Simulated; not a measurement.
Nb in space group P6/mmm (No. 191; Nb on 1a, Nb on 2d) under volume change, the unnamed program at the PBEsol level (PAW), shape and atoms relaxed at each volume.

```
V (Å³/atom)  E − E(relaxed) (meV/atom)  P (GPa)
-----------  -------------------------  -------
16.237                            91.2    19.67
16.772                            38.4    12.10
17.308                             9.1     5.60
17.843                             0.0     0.00
18.378                             [?]      [?]
18.913                             [?]      [?]
19.449                            68.7   -12.81
```

Problem. Fill in the missing entries.

Solution. 
- 18.913, E − E(relaxed) (meV/atom): 31.9
- 18.913, P (GPa): -9.12
- 18.378, E − E(relaxed) (meV/atom): 8.3
- 18.378, P (GPa): -4.88

Problem. What does a third-order Birch–Murnaghan fit give for V₀, B₀ and B′?

Solution. V₀ = 17.84 Å³/atom, B₀ = 175 GPa, B′ = 3.8.

The start of the workflow was typed in or built on a structure type; neither database checked (COD, Materials Project) lists it. It is not the phase usual at ambient conditions (space group No. 229). The cell was relaxed with PBEsol under the symmetry of its start. At this level the phase is dynamically unstable (imaginary phonons). No spin polarisation was allowed.

Potentials: the earlier of the program's two PAW sets. The files were generated under PBE; for other functionals the program regenerates the frozen cores, and for LDA and PBEsol the local potential too.
